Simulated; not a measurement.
# Structure search for ErP5

The calculation used an electronic-structure code, DFT PBE, scalar-relativistic, plane waves, PAW, and for the lanthanide a 4f-in-core norm-conserving potential. Settings: cutoff 770 eV, Γ-centred meshes spaced at most about 0.3 Å⁻¹, and about 0.25 Å⁻¹ or finer for metals (2π included), Gaussian smearing. No spin polarisation.

The zero of energy is the elements' standard structures at the same level; no fitted shifts are applied. The references include black phosphorus.

These are static total energies at zero pressure. The comparison covers the computed candidates alone. The reference form of P is held partly by dispersion forces, which this level lacks.

Invented guesses were relaxed alike, and ends that match in structure were merged. ΔE counts from the first row. Coordination counts P atoms around Er (those within 1.25 times the shortest such distance or 1.15 times the sum of covalent radii, 1.27 where that leaves under three; a plus sign parts nearer from farther groups). The ends were matched against large subsets of the Crystallography Open Database and the Materials Project, so a missing match doesn't prove that a structure is unreported.

| # | reached from | type and space group | atoms | Å³/atom | coordination | ΔE (meV/atom) | gap on mesh (eV) | in databases |
| --- | --- | --- | --- | --- | --- | --- | --- | --- |
| 1 | BaSn5 type (P6/mmm) | P6/mmm (No. 191) | 6 | 17.0 | Er 2+12 | 0 | 0.00 | no match |
| 2 | HoCu5 type (F-43m) | F-43m (No. 216) | 6 | 16.5 | Er 16 | 35 | 0.00 | no match |
| 3 | random cell | P6/mmm (No. 191) | 6 | 31.5 | Er 8 | 460 | 0.00 | no match |

The lowest: Space group P6/mmm (No. 191), hexagonal, a = 4.703 Å, c = 5.333 Å. Er has 2 P at 2.67 Å and 12 P at 3.12 Å; P on a site of symmetry 3m has 1 P at 2.24 Å, 3 P at 2.72 Å, 3 P at 2.94 Å, 1 P at 3.09 Å and 3 Er at 3.12 Å; P on a site of symmetry 6/mmm is surrounded by 2 Er at 2.67 Å and 12 P at 2.94 Å. Its energy over the elements is +0.01 eV/atom. The formation energy is too near zero to say whether this cell lies below the elements. An observed structure of this formula, if there is one, may be missing.

```
Er P
1.0
     4.70326    0.00000    0.00000
    -2.35163    4.07314    0.00000
     0.00000    0.00000    5.33266
Er P
1 5
Direct
  0.00000 0.00000 0.50000
  0.66667 0.33333 0.78992
  0.00000 0.00000 0.00000
  0.66667 0.33333 0.21008
  0.33333 0.66667 0.21008
  0.33333 0.66667 0.78992
```

The second: Space group F-43m (No. 216), cubic, a = 7.341 Å. Er is surrounded by 16 P at 3.07–3.18 Å; around P on a site of symmetry -43m lie 12 P at 3.02 Å and 4 Er at 3.18 Å; P on a site of symmetry 3m has 3 P at 2.40 Å, 3 P at 2.79 Å, 3 P at 3.02 Å and 3 Er at 3.07 Å. Counting P atoms around Er, the first has Er 2+12 and the second has Er 16. The first holds P–P pairs (shortest 2.24 Å); the second holds P–P units of three or more atoms (shortest 2.40 Å). Cells relaxed within their symmetry can be saddle points.

```
CELL_PARAMETERS angstrom
0.00000 3.67073 3.67073
3.67073 0.00000 3.67073
3.67073 3.67073 0.00000
ATOMIC_POSITIONS crystal
Er 0.00000 0.00000 0.00000
P 0.75000 0.75000 0.75000
P 0.38456 0.84630 0.38456
P 0.38456 0.38456 0.84630
P 0.38456 0.38456 0.38456
P 0.84630 0.38456 0.38456
```

Some structure types and database cells were kept out of the candidates from the start, so a known form may be missing.

The lanthanide is trivalent by construction, without f bands, f moments or other valences. The reference runs of the other elements, and any phases without the lanthanide, used 420 eV, which shifts energies against them by under 10 meV/atom. The lanthanide's reference is the lowest of its hcp, dhcp and fcc cells.
